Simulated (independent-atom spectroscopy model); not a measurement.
**Angle-resolved photoemission from 0.8 nm ZrO₂ on Si**

Model calculation of the angle-resolved photoelectron peak ratio of a uniform film on a substrate, with effective attenuation lengths from TPP-2M inelastic mean free paths (nominal band gaps) corrected for elastic scattering by the single-scattering albedo, Dirac-Hartree-Slater cross sections, magic-angle geometry in the dipole approximation. Angles are from the surface normal. Film ZrO₂ (5.1 g/cm³) on Si (2.33 g/cm³), photon energy 1486.7 eV, peaks O 1s (film) and Si 2s (substrate).

Attenuation lengths: 1.64 nm for the film peak in the film, 2.18 nm for the substrate peak in the film and 2.75 nm in the substrate.

The ratio is R = R∞·[1 − exp(−d/(L_f cos θ))]/exp(−d/(L_s cos θ)), with L_f and L_s the first two lengths and R∞ = 1.817 the ratio of the bulk signals, which holds the third.

```
emission angle (°)  film/substrate ratio
                 0                  1.01
                10                  1.03
                20                  1.09
                30                  1.19
                40                  1.38
                45                  1.52
                50                  1.71
                55                  1.97
```
